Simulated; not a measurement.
Relaxed SiS₂ (SiS2 type, space group Ibam):

```xyz
6
Lattice="-3.0098 4.6965 2.7726 3.0098 -4.6965 2.7726 3.0098 4.6965 -2.7726" Properties=species:S:1:pos:R:3 pbc="T T T"
S      1.8387     3.5639     2.7726
S      1.1711    -1.1326     2.7726
S      1.8387     5.8291     0.0000
S      1.1711     1.1326     0.0000
Si     0.0000     0.0000     4.1589
Si     0.0000     0.0000     1.3863
```

In each cell atom 4 (S, nearest neighbour Si at 2.139 Å; its periodic images, 5.5 Å or more away, move with it) moves by s·(0.707, 0.707, 0.000) (along Cartesian [110]), the rest being held.

The numbers are results of PBEsol (plane waves to 420 eV, PAW, scalar-relativistic), not measurements. k mesh 7×7×7 (Γ-centred), Fermi-Dirac smearing 0.05 eV. E stands for the smeared free energy. SiS2 was relaxed with its symmetry unable to fall. The zero of ΔE is the undisplaced structure.

Successive frames, forces in eV/Å:

```json
[
 {"frame": "s = -0.384 Å", "ΔE (eV/cell)": "1.926", "F on S1": "(-0.967, -0.937, 0.000)", "F on S2": "(0.066, 0.126, 0.000)", "F on S3": "(0.130, 0.043, 0.000)", "F on S4": "(8.302, 8.000, 0.000)", "F on Si5": "(-3.765, -3.616, -4.367)", "F on Si6": "(-3.765, -3.616, 4.367)"},
 {"frame": "s = -0.256 Å", "ΔE (eV/cell)": "0.772", "F on S1": "(-0.556, -0.537, 0.000)", "F on S2": "(0.035, 0.082, 0.000)", "F on S3": "(0.087, 0.025, 0.000)", "F on S4": "(4.799, 4.645, 0.000)", "F on Si5": "(-2.183, -2.107, -2.177)", "F on Si6": "(-2.183, -2.107, 2.177)"},
 {"frame": "s = -0.128 Å", "ΔE (eV/cell)": "0.173", "F on S1": "(-0.240, -0.231, 0.000)", "F on S2": "(0.012, 0.039, 0.000)", "F on S3": "(0.043, 0.010, 0.000)", "F on S4": "(2.047, 1.990, 0.000)", "F on Si5": "(-0.931, -0.904, -0.798)", "F on Si6": "(-0.931, -0.904, 0.798)"},
 {"frame": "s = 0.000 Å", "ΔE (eV/cell)": "0.000", "F on S1": "(0.001, 0.001, 0.000)", "F on S2": "(-0.001, 0.001, 0.000)", "F on S3": "(0.001, -0.001, 0.000)", "F on S4": "(-0.001, -0.001, 0.000)", "F on Si5": "(0.000, 0.000, 0.000)", "F on Si6": "(0.000, 0.000, 0.000)"}
]
```

Q: What are the energy and the forces in the next frame, s = 0.128 Å?

A: ΔE (eV/cell) = 0.137.

```json
[
 {"atom": "S1", "Fx": "0.182", "Fy": "0.171", "Fz": "0.000"},
 {"atom": "S2", "Fx": "-0.001", "Fy": "-0.032", "Fz": "0.000"},
 {"atom": "S3", "Fx": "-0.036", "Fy": "-0.005", "Fz": "0.000"},
 {"atom": "S4", "Fx": "-1.436", "Fy": "-1.409", "Fz": "0.000"},
 {"atom": "Si5", "Fx": "0.646", "Fy": "0.637", "Fz": "0.405"},
 {"atom": "Si6", "Fx": "0.646", "Fy": "0.637", "Fz": "-0.405"}
]
```

(A displaced cell: forces are minus the slopes of the energy, force constants its curvatures, and phonons follow from these.)
